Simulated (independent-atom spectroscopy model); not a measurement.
Calculated by the mixture rule from the Elam, Ravel and Sieber tables (narrow beam). Densities come from database cells, mostly DFT-relaxed, and some compounds are hypothetical. Photon energy 50 keV.

**Question.** Order these materials by μ/ρ (cm²/g), smallest first.
A. K₂YNb₅O₁₅ (4.487 g/cm³)
B. DySeClO₃ (4.738 g/cm³)
C. SmBiS₃ (6.227 g/cm³)
D. LaMo₆S₈ (5.721 g/cm³)
E. BCl₃ (1.856 g/cm³)

**Answer.** E (0.6039), B (3.156), A (4.265), D (6.398), C (9.824).
